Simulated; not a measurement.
An input:

Input:
```yaml
crystal:
  lattice:
    - [6.3259745085, 0.0, 0.0]
    - [0.0, 3.3735245206, 0.0]
    - [-0.2743232339, 0.0, 6.3444229934]
  atoms:
    - { symbol: Al, position: [0.5499870824, 0.75, 0.8213245052] }
    - { symbol: Al, position: [0.4500129176, 0.25, 0.1786754948] }
    - { symbol: Al, position: [0.9202022613, 0.75, 0.3196678388] }
    - { symbol: Al, position: [0.0797977387, 0.25, 0.6803321612] }
    - { symbol: Au, position: [0.3101261638, 0.75, 0.4765538486] }
    - { symbol: Au, position: [0.6898738362, 0.25, 0.5234461514] }
    - { symbol: Au, position: [0.186136471, 0.75, 0.0037131127] }
    - { symbol: Au, position: [0.813863529, 0.25, 0.9962868873] }
kpoints:
  mp_grid: { grid: [7, 12, 7] }
basis: { xc_grid: 2 }
hamiltonian:
  xc: pbesol
  pseudopotentials: { kind: paw }
scf:
  occupations: { method: gaussian, width: 0.1 }
relax:
  f_tol: 0.002
  max_steps: 60
  cell: { stress_tol: 0.015 }
output: { eigenvalues: true }
```

Task: How many symmetry operations and irreducible k-points will the run report?

Result: 4 operations, 175 of 588 k-points.

Task: With a cutoff of 420 eV, how many plane waves at Γ?

Result: 2631.

It took about 4 core-minutes (a rough figure) on shared server cores.

Space group P2_1/m. The workflow started from a Materials Project entry (that database holds measured and hypothetical structures alike); the Crystallography Open Database copy checked does not list it. Its standing as an ambient phase is unchecked. Symmetry was held in the PBEsol relaxation; whether a distortion lowers the energy is not shown. Scalar-relativistic: spin–orbit coupling is off unless named, which matters more the heavier the elements.

Potentials: the later of the program's two PAW sets.

The program is a plane-wave DFT code.
